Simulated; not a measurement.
MnRh: single run

The input file (plane waves):

```yaml
crystal:
  lattice:
    - [0.0, 2.395867, 2.395867]
    - [2.395867, 0.0, 2.395867]
    - [2.395867, 2.395867, 0.0]
  atoms:
    - { symbol: Mn, position: [0.0, 0.0, 0.0] }
    - { symbol: Rh, position: [0.5, 0.5, 0.5] }
  symmetry: { tolerance: 0.0003 }
kpoints:
  mp_grid: { grid: [6, 6, 6], shift: [0, 0, 0] }
magnetization:
  spin_polarized: false
scf:
  occupations: { method: fermi_dirac, width: 0.0585 }
hamiltonian:
  pseudopotentials: { kind: paw }
  xc: r2scan
basis:
  ecutwfc: 500
  ecutrho_ratio: 4
output:
  forces: true
  stress: true
  eigenvalues: true
```

Launch command:

```bash
dft run input.yaml --threads 1 --pin off --max-ram 2560MiB --backend cpu --events-out ev --progress --plain --runs-dir out
```

Origin of the cell: a known structure type with other elements, at an estimated volume, so it need not be a known compound.

Output (shortened):

```
Pseudopotentials: kind: paw
Pseudopotential: Mn, paw, valence charge 15, recommended cutoff 500 eV (meta_gga), Mn.paw
Pseudopotential: Rh, paw, valence charge 17, recommended cutoff 500 eV (meta_gga), Rh.paw
Functional definition: r2SCAN
  exchange = r2scan_x(k0 = k0, k1 = k1, a1 = a1)
  correlation = r2scan_c
Crystal: 2 atoms, lattice volume = 27.505 Å³
Basis set: ecut = 500 eV, 725 PW (Γ), exchange–correlation on 100×100×100 points (64 copies of the dense FFT grid, shifted against one another)
Bands: 20, of which v1, the nominal top of the filled ones, is band 16 counted from 1 (15 counted from 0)
Symmetry: 48 space group operations
Space group: Fm-3m (ITA 225), of the structure as read, at distance tolerance 9.1e-4 Å
[… 7 lines left out …]
Initial density: superposition of atomic densities (neutral atoms: chi_scale 0, normalization atom), corrected by the library's trained network
Functional: x = r2scan, c = r2scan; τ floored in thin density (d = 2e-4 eV/Å³)
SCF iter   1: F=—  HF=-10316.776600 eV  Δρ=2.98e-2  dr2=2.69e-1  dr2_τ=4.12e-2
SCF iter   2: F=—  HF=-10316.887545 eV  Δρ=5.72e-2  dr2=8.98e-1  dr2_τ=3.46e-2  recentre
SCF iter   3: F=—  HF=-10316.825212 eV  Δρ=7.34e-3  dr2=7.22e-3  dr2_τ=3.78e-4
SCF iter   4: F=—  HF=-10316.826676 eV  Δρ=4.80e-3  dr2=4.93e-3  dr2_τ=6.25e-4
SCF iter   5: F=—  HF=-10316.826689 eV  Δρ=1.70e-3  dr2=6.33e-4  dr2_τ=1.79e-5
SCF iter   6: F=—  HF=-10316.826677 eV  Δρ=6.95e-4  dr2=9.07e-5  dr2_τ=2.00e-6
SCF iter   7: F=—  HF=-10316.826667 eV  Δρ=3.04e-4  dr2=3.21e-5  dr2_τ=1.05e-6
SCF iter   8: F=—  HF=-10316.826665 eV  Δρ=9.82e-5  dr2=2.85e-6  dr2_τ=4.33e-8
SCF iter   9: F=—  HF=-10316.826666 eV  Δρ=3.19e-5  dr2=3.15e-7  dr2_τ=7.57e-9
SCF iter  10: F=-10316.826666 eV  HF=-10316.826666 eV  Δρ=5.22e-6  dr2=3.98e-9  dr2_τ=4.20e-10
SCF 1 converged in 10 iterations: F = -10316.826666 eV  dr2 = 3.98e-9
SCF converged after 10 iterations
Free energy (F): -10316.826666 eV
Harris-Foulkes:  -10316.826666 eV  (|F-HF|=3.47e-9)
Internal energy: -10316.746641 eV  (E = F + TS)
E sigma→0 (E₀):  -10316.786653 eV
Entropy (-TS):   -0.080025 eV (-40.012 meV/atom)
Fermi energy:    19.018761 eV
--- Per-component energies (eV) ---
  E_band       = -357.408640
  E_kinetic    = 882.891198
  E_local      = -3557.767722  (includes V_loc(G=0)·N_el)
  E_nonlocal   = 600.563914
  E_hartree    = 1375.551870
  E_xc         = -326.652660
  E_vxc        = -476.237973  (∫ρ·V_xc dr)
  E_paw        = -4914.678267  (= ΣΔE_a)
  E_vpaw       = -590.541246  (= ΣTr[D̂ρ^β])
  E_aug_tail   = 0.000632  (compensation charges beyond the density's cutoff)
  E_vtau       = 32.582388  (kinetic-family band-sum trace: ∫τ·v_τ [+ j·A + Jᵃ·Aᵃ] dr)
  E_ewald      = -4376.002605
  E_core_change = -0.653003  (= ΣΔE_core)
  E_smearing   = -0.080025  (= −TS)
  Σ components = -10316.826666   (vs F -10316.826666, Δ=0.00e0)
--- Forces (eV/Å), atoms counted from 1 ---
  atom   1  Mn    -0.000000     0.000000     0.000000
  atom   2  Rh     0.000000    -0.000000     0.000000
  max |Σ_I F_I| component: 0.0 eV/Å
--- Stress (GPa, compression-positive) ---
        1.103527       0.000000       0.000000
        0.000000       1.103527       0.000000
       -0.000000       0.000000       1.103527
  P = ⅓ Tr σ = 1.1035 GPa (11.035 kbar)
```

Caveats: no spin polarisation, so a magnetic state may lie lower; the k mesh is coarse if the cell is a metal.

The run took 2.2 s of wall time on 1 CPU thread(s) of a shared host, from the program's own first density.
